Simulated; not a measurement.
ScPd$_{3}$ (I4/mmm), relaxed with PBEsol (plane waves, PAW): a = b = 3.9916 Å, c = 7.7952 Å, α = β = γ = 90.00°.

```
Item                  Value
--------------------  -----
ΔH_f (eV/atom)        -0.77
B₀ by P(V) fit (GPa)    163
```

Task: The same phase is relaxed and computed with r²SCAN in the same code. What are the cell and these values now?

Result: a = 4.030 Å, b = 4.030 Å, c = 7.852 Å, α = 90.00°, β = 90.00°, γ = 90.00°.

ΔH_f (eV/atom): -0.80
B₀ by P(V) fit (GPa): 153

Constructed cells (a structure type filled with these elements, in neither database checked): ScPd3, I4/mmm (Pd on 2b, Pd on 4d, Sc on 2a). All cells were relaxed under the symmetry of their starts (and spin orders); stability against distortions was not tested throughout. Rows with no word on spin ran without spin polarisation. Spin–orbit coupling is left out wherever it is not named.

Potentials: the earlier of the program's two PAW sets. The files were generated under PBE; for other functionals the program regenerates the frozen cores, and for LDA and PBEsol the local potential too.

The program is a plane-wave DFT code.

Formation energies count from the lowest solids of the elements computed at the same level, not from gases.
